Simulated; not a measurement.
# Property card for GaRu3C

GaRu3C:
Space group Pm-3m (No. 221); a = b = c = 3.9778 Å, α = β = γ = 90.00°

```csv
atom,site,symmetry,x,y,z
Ga,1a,m-3m,0.0000,0.0000,0.0000
Ru,3c,4/mm.m,0.0000,0.5000,0.5000
C,1b,m-3m,0.5000,0.5000,0.5000
```

Space group Pm-3m (No. 221), anti-perovskite; conventional cell a = b = c = 3.9778 Å, α = β = γ = 90.00°.

Method: DFT-PBEsol with PAW potentials. Structure relaxed to zero pressure with the same functional. Other levels are named where they apply.

**Cell and energy**

| Item | Value |
|---|---|
| Volume per atom | 12.59 Å³ |
| Density | 10.16 g/cm³ |
| Formation energy from the elements (no fitted shifts) | 0.056 eV/atom |

**Electronic structure**

| Item | Value |
|---|---|
| Electronic character | metallic (no gap) |
| Density of states at the Fermi level | 1.1 states/eV per atom (mean over ±0.08 eV) |
| Gap with spin–orbit coupling | none (metallic) |

**Mechanics**

| Item | Value |
|---|---|
| Bulk modulus (Birch–Murnaghan fit) | 275 GPa |
| Pressure derivative B′ | 4.6 |
| Elastic constants (relaxed ions, GPa) | C11 = 547, C12 = 140, C44 = 103 |
| Mechanical stability | stable (all eigenvalues of C positive) |
| Hill bulk and shear moduli | 275 and 136 GPa |
| Young's modulus | 350 GPa |
| Poisson's ratio | 0.29 |
| Debye temperature from the elastic constants | 522 K |

**Phonons**

| Property | Value |
|---|---|
| Highest zone-centre frequency | 16.94 THz |
| Zone-centre stability | unstable, softest mode 43i cm⁻¹ |

The start of the workflow was typed in or built on a structure type; neither database checked (COD, Materials Project) lists it. Its standing as an ambient phase is unchecked. The cell was relaxed with PBEsol under the symmetry of its start; phonons show weakly imaginary modes. The run is not spin-polarised. As this level gives no gap, shear constants depend on the k-mesh and smearing (Fermi–Dirac, 0.1 eV here). As this level gives no gap, phonon frequencies hold no LO–TO term and depend on the k-mesh and smearing (Fermi–Dirac, 0.1 eV here). The references are the lowest solids computed at this level, not always the standard phases. Spin–orbit coupling is left out wherever it is not named.

Potentials: the earlier of the program's two PAW sets. The files were generated under PBE; for other functionals the program regenerates the frozen cores, and for LDA and PBEsol the local potential too.
